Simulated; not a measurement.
Input file for the program:

Input:
```yaml
crystal:
  lattice:
    - [0.0, 3.7713334238, 3.7713334238]
    - [3.7713334238, 0.0, 3.7713334238]
    - [3.7713334238, 3.7713334238, 0.0]
  atoms:
    - { symbol: Ag, position: [0.75, 0.75, 0.75] }
    - { symbol: Ag, position: [0.5, 0.5, 0.5] }
    - { symbol: Ag, position: [0.125, 0.625, 0.125] }
    - { symbol: Ag, position: [0.125, 0.125, 0.125] }
    - { symbol: Ag, position: [0.625, 0.125, 0.125] }
    - { symbol: Ag, position: [0.125, 0.125, 0.625] }
kpoints:
  mp_grid: { grid: [7, 7, 7] }
  band_path:
    path:
      - [[0.0, 0.0, 0.0], [0.5, 0.0, 0.5], [0.625, 0.25, 0.625]]  # Γ-X-U
      - [[0.375, 0.375, 0.75], [0.0, 0.0, 0.0], [0.5, 0.5, 0.5], [0.5, 0.25, 0.75], [0.5, 0.0, 0.5]]  # K-Γ-L-W-X
    npoints: 12
basis: { xc_grid: 2 }
hamiltonian:
  xc: pbesol
  pseudopotentials: { paw: { folder: ./paw }, kind: paw_fr }
magnetization: { noncollinear: true, spin_orbit: true }
scf:
  n_extra_bands: 12
  convergence: { dr2_threshold: 0.0000000001 }
  occupations: { method: gaussian, width: 0.05 }
output: { eigenvalues: true }
```

Output (shortened):

```
Pseudopotential: Ag, paw, valence charge 19
Functional definition: PBEsol
non-collinear run that drives no moment, with spin-orbit …
Crystal: 6 atoms, lattice volume = 107.279 Å³
Basis set: ecut = 420 eV, 2085 PW (Γ), exchange–correlation on 72×72×72 points (8 copies of the dense FFT grid, shifted against one another)
Bands: 126, of which v1, the nominal top of the filled ones, is band 114 counted from 1 (113 counted from 0)
Symmetry: 48 space group operations + 48 with time reversal
k-points: 20 of 343
Projection manifold: j_resolved (fully-relativistic pseudo-atomic orbitals)
SCF iter   1: F=—  HF=-45148.439616 eV  |F-HF|=—  |Δ(HF+E_count)|=         —  Δρ=7.65e-2  dr2=6.61e0  dr2_m=0.00e0 (ungated)  ethr=3.10e-3  |M|=0.00e0 ∫|m|=0.00e0 μB  |m|>n=0.0e0 m-floor=0.0e0 τ_xc=0.0e0  β_m=0.30  ⟨swp⟩=6.5  Hψ=6020  notcnv=0  defer=8
preconditioner: auto → Kerker (q_TF=auto, 2.756 Å⁻¹)
spin=Noncollinear: Kerker preconditioning applied to the charge; magnetization (m_x, m_y, m_z) channels mix plain (no charge-response kernel on spin).
SCF iter   2: F=—  HF=-45147.251345 eV  |F-HF|=—  |Δ(HF+E_count)|=    1.19e0  Δρ=4.39e-2  dr2=2.32e0  dr2_m=0.00e0 (ungated)  ethr=3.10e-3  |M|=0.00e0 ∫|m|=0.00e0 μB  |m|>n=0.0e0 m-floor=0.0e0 τ_xc=0.0e0  β_m=0.50  ⟨swp⟩=3.0  Hψ=2213  notcnv=0  defer=128
preconditioner: auto → Resta (q_TF=auto, 2.756 Å⁻¹)
spin=Noncollinear: Resta preconditioning applied to the charge; magnetization (m_x, m_y, m_z) channels mix plain (no charge-response kernel on spin).
SCF iter   3: F=—  HF=-45146.603904 eV  |F-HF|=—  |Δ(HF+E_count)|=   6.47e-1  Δρ=1.13e-2  dr2=8.87e-2  dr2_m=0.00e0 (ungated)  ethr=2.03e-3  |M|=0.00e0 ∫|m|=0.00e0 μB  |m|>n=0.0e0 m-floor=0.0e0 τ_xc=0.0e0  β_m=0.72  ⟨swp⟩=2.0  Hψ=1912  notcnv=0  defer=128
SCF iter   4: F=—  HF=-45146.594165 eV  |F-HF|=—  |Δ(HF+E_count)|=   9.74e-3  Δρ=2.28e-3  dr2=2.79e-3  dr2_m=0.00e0 (ungated)  ethr=7.78e-5  |M|=0.00e0 ∫|m|=0.00e0 μB  |m|>n=0.0e0 m-floor=0.0e0 τ_xc=0.0e0  β_m=0.85  ⟨swp⟩=2.1  Hψ=2609  notcnv=0  defer=128
SCF iter   5: F=—  HF=-45146.595132 eV  |F-HF|=—  |Δ(HF+E_count)|=   9.67e-4  Δρ=1.13e-3  dr2=1.11e-3  dr2_m=0.00e0 (ungated)  ethr=2.44e-6  |M|=0.00e0 ∫|m|=0.00e0 μB  |m|>n=0.0e0 m-floor=0.0e0 τ_xc=0.0e0  β_m=0.76  ⟨swp⟩=2.0  Hψ=2247  notcnv=0  defer=128
SCF iter   6: F=—  HF=-45146.594909 eV  |F-HF|=—  |Δ(HF+E_count)|=   2.23e-4  Δρ=1.76e-4  dr2=1.60e-5  dr2_m=0.00e0 (ungated)  ethr=9.78e-7  |M|=0.00e0 ∫|m|=0.00e0 μB  |m|>n=0.0e0 m-floor=0.0e0 τ_xc=0.0e0  β_m=0.86  ⟨swp⟩=2.4  Hψ=2047  notcnv=0  defer=128
SCF iter   7: F=—  HF=-45146.594934 eV  |F-HF|=—  |Δ(HF+E_count)|=   2.47e-5  Δρ=6.12e-5  dr2=3.02e-6  dr2_m=0.00e0 (ungated)  ethr=1.40e-8  |M|=0.00e0 ∫|m|=0.00e0 μB  |m|>n=0.0e0 m-floor=0.0e0 τ_xc=0.0e0  β_m=0.93  ⟨swp⟩=2.0  Hψ=2268  notcnv=0  defer=128
SCF iter   8: F=—  HF=-45146.594865 eV  |F-HF|=—  |Δ(HF+E_count)|=   6.92e-5  Δρ=7.76e-6  dr2=6.86e-8  dr2_m=0.00e0 (ungated)  ethr=2.65e-9  |M|=0.00e0 ∫|m|=0.00e0 μB  |m|>n=0.0e0 m-floor=0.0e0 τ_xc=0.0e0  β_m=0.97  ⟨swp⟩=2.0  Hψ=1818  notcnv=0  defer=128
SCF iter  11: F=-45146.594865 eV  HF=-45146.594865 eV  |F-HF|=0.00e0  |Δ(HF+E_count)|=  2.91e-11  Δρ=4.33e-8  dr2=3.19e-12  dr2_m=0.00e0 (ungated)  ethr=1.00e-12  |M|=0.00e0 ∫|m|=0.00e0 μB  |m|>n=0.0e0 m-floor=0.0e0 τ_xc=0.0e0  ⟨swp⟩=6.8  Hψ=3628  notcnv=0
SCF 1 converged in 11 iterations: F = -45146.594865 eV  dr2 = 3.19e-12
NSCF: frozen V_eff on 74 k-points
SCF converged after 11 iterations
Magnetization: |M| = 0.0000 μB,  M = (+0.0000, +0.0000, +0.0000) μB
Absolute magnetization: 0.0000 μB (∫|m|)
  site 0: m = (+0.0000, +0.0000, +0.0000) μB, |m| = 0.0000 μB  (R = 1.29 Å)
  site 1: m = (+0.0000, +0.0000, +0.0000) μB, |m| = 0.0000 μB  (R = 1.29 Å)
  site 2: m = (+0.0000, +0.0000, +0.0000) μB, |m| = 0.0000 μB  (R = 1.10 Å)
  site 3: m = (+0.0000, +0.0000, +0.0000) μB, |m| = 0.0000 μB  (R = 1.10 Å)
  site 4: m = (+0.0000, +0.0000, +0.0000) μB, |m| = 0.0000 μB  (R = 1.10 Å)
  site 5: m = (+0.0000, +0.0000, +0.0000) μB, |m| = 0.0000 μB  (R = 1.10 Å)
Free energy (F): -45146.594865 eV
Harris-Foulkes:  -45146.594865 eV  (|F-HF|=0.00e0)
Internal energy: -45146.594114 eV  (E = F + TS)
E sigma→0 (E₀):  -45146.594489 eV
Entropy (-TS):   -0.000751 eV (-0.125 meV/atom)
Fermi energy:    16.165728 eV
--- Per-component energies (eV) ---
  E_band       = -1545.227015
  E_kinetic    = 2796.131835
  E_local      = -13317.401546  (includes V_loc(G=0)·N_el)
  E_nonlocal   = 213.161279
  E_hartree    = 6480.191592
  E_xc         = -944.114766
  E_vxc        = -1199.750311  (∫ρ·V_xc dr)
  E_paw        = -23338.111215  (= ΣΔE_a)
  E_vpaw       = -2997.753774  (= ΣTr[D̂ρ^β])
  E_aug_tail   = 0.002136  (compensation charges beyond the density's cutoff)
  E_ewald      = -17038.403073
  E_core_change = 1.949644  (= ΣΔE_core)
  E_smearing   = -0.000751  (= −TS)
  E_closure    = 0.000000  (closes the sum)
  Σ components = -45146.594865   (vs F -45146.594865, Δ=0.00e0)
  [band-id]    e_kinetic+e_local+e_nonlocal+2·e_hartree+e_vxc+e_vpaw+e_augmentation_tail = -1545.227198   (vs E_band -1545.227015, Δ=-1.83e-4)
--- Band table (eV; the first three rows and the last of 20) ---
  k-point 0: bands = ["-75.8732", "-75.8732", "-75.8368", "-75.8368", "-75.8368", "-75.8368", "-75.8368", "-75.8368", "-75.4356", "-75.4356", "-75.4339", "-75.4339", "-42.9360", "-42.9360", "-42.9295", "-42.9295", "-42.9295", "-42.9295", "-42.8360", …
  k-point 1: bands = ["-75.8719", "-75.8719", "-75.8381", "-75.8381", "-75.8368", "-75.8368", "-75.8368", "-75.8368", "-75.4355", "-75.4355", "-75.4340", "-75.4340", "-42.9349", "-42.9349", "-42.9295", "-42.9295", "-42.9269", "-42.9269", "-42.8394", …
  k-point 2: bands = ["-75.8684", "-75.8684", "-75.8416", "-75.8416", "-75.8368", "-75.8368", "-75.8368", "-75.8368", "-75.4353", "-75.4353", "-75.4341", "-75.4341", "-42.9337", "-42.9337", "-42.9294", "-42.9294", "-42.9181", "-42.9181", "-42.8482", …
  k-point 19: bands = ["-75.8575", "-75.8575", "-75.8525", "-75.8525", "-75.8368", "-75.8368", "-75.8368", "-75.8368", "-75.4349", "-75.4349", "-75.4346", "-75.4346", "-42.9318", "-42.9318", "-42.9299", "-42.9299", "-42.8896", "-42.8896", "-42.8763", …
```

Cost: around 4 core-minutes (rough) on shared cores.

Space group Fd-3m. The start of the workflow was typed in or built on a structure type; neither database checked (COD, Materials Project) lists it. It is not the phase usual at ambient conditions (space group No. 225). The PBEsol relaxation kept the symmetry of its start. At this level the phase is dynamically unstable (imaginary phonons). No spin polarisation was allowed.

Potentials: the earlier of the program's two PAW sets. The files were generated under PBE; for other functionals the program regenerates the frozen cores, and for LDA and PBEsol the local potential too.

The program is a plane-wave DFT code.
